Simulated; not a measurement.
An input:

Input:
```yaml
crystal:
  lattice:
    - [4.6959056254, 0.0, 0.0]
    - [0.0, 4.7003929863, 0.0]
    - [0.0, 0.0, 3.0929439293]
  atoms:
    - { symbol: Mg, position: [0.5, 0.5, 0.5] }
    - { symbol: Mg, position: [0.0, 0.0, 0.0] }
    - { symbol: F, position: [0.8034163718, 0.1962723877, 0.5] }
    - { symbol: F, position: [0.1965836282, 0.8037276123, 0.5] }
    - { symbol: F, position: [0.3034163718, 0.3037276123, 0.0] }
    - { symbol: F, position: [0.6965836282, 0.6962723877, 0.0] }
kpoints:
  mp_grid: { grid: [6, 6, 9] }
  band_path:
    path:
      - [[0.0, 0.0, 0.0], [0.5, 0.0, 0.0], [0.5, 0.5, 0.0], [0.0, 0.5, 0.0], [0.0, 0.0, 0.0], [0.0, 0.0, 0.5], [0.5, 0.0, 0.5], [0.5, 0.5, 0.5], [0.0, 0.5, 0.5], [0.0, 0.0, 0.5]]  # Γ-X-S-Y-Γ-Z-U-R-T-Z
      - [[0.5, 0.0, 0.0], [0.5, 0.0, 0.5]]  # X-U
      - [[0.0, 0.5, 0.0], [0.0, 0.5, 0.5]]  # Y-T
      - [[0.5, 0.5, 0.0], [0.5, 0.5, 0.5]]  # S-R
      - [VBM, CBM]
    npoints: 9
basis: { xc_grid: 2 }
hamiltonian:
  xc: pbe
  pseudopotentials: { kind: paw }
scf:
  n_extra_bands: 12
  convergence: { dr2_threshold: 0.0000000001 }
  occupations: { method: fixed }
checkpoint: { write: static.run }
output:
  forces: true
  stress: true
  eigenvalues: true
  cutoff_correction: 700 eV
  dos:
    e_range: [-15.0, 12.0]
    de: 0.05
    nscf_kmesh: { grid: [9, 9, 14] }
    projected: { site_lists: { cell: [F, Mg] } }
```

How many symmetry operations and irreducible k-points will the run report?

8 operations, 80 of 324 k-points.

With a cutoff of 420 eV, how many plane waves at Γ?

1315.

It took around 50 core-seconds (rough) on shared server cores.

Space group Pnnm, a slight orthorhombic distortion of rutile (P4_2/mnm). The PBE relaxation kept the symmetry of its start. Point labels and valley counts follow the cell and symmetry of the run, lower than that of ideal rutile.

Potentials: the later of the program's two PAW sets.

The program is a plane-wave DFT code.
